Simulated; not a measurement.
CdSiP₂:
```yaml
crystal:
  lattice:
    - [-2.84718, 2.84718, 5.24074]
    - [2.84718, -2.84718, 5.24074]
    - [2.84718, 2.84718, -5.24074]
  atoms:
    - { symbol: Cd, position: [0.75000, 0.25000, 0.50000] }
    - { symbol: Cd, position: [0.00000, 0.00000, 0.00000] }
    - { symbol: Si, position: [0.25000, 0.75000, 0.50000] }
    - { symbol: Si, position: [0.50000, 0.50000, 0.00000] }
    - { symbol: P, position: [0.17117, 0.12500, 0.54617] }
    - { symbol: P, position: [0.57883, 0.62500, 0.45383] }
    - { symbol: P, position: [0.37500, 0.82883, 0.95383] }
    - { symbol: P, position: [0.87500, 0.42117, 0.04617] }
```

This is the r²SCAN-relaxed structure. Cartesian axes are those of the cell as given.

Problem. All from the unnamed program at the r²SCAN level (PAW), unless another level is named. Estimate the bulk modulus (Birch–Murnaghan fit).

Solution. 82.8 GPa.

Problem. Predict the elastic constants (relaxed ions, GPa).

Solution. C11 = 127, C12 = 58.7, C13 = 66.8, C33 = 110, C44 = 57.9, C66 = 54.2.

Space group I-42d (chalcopyrite). The r²SCAN relaxation kept the symmetry of its start.

Potentials: the later of the program's two PAW sets.
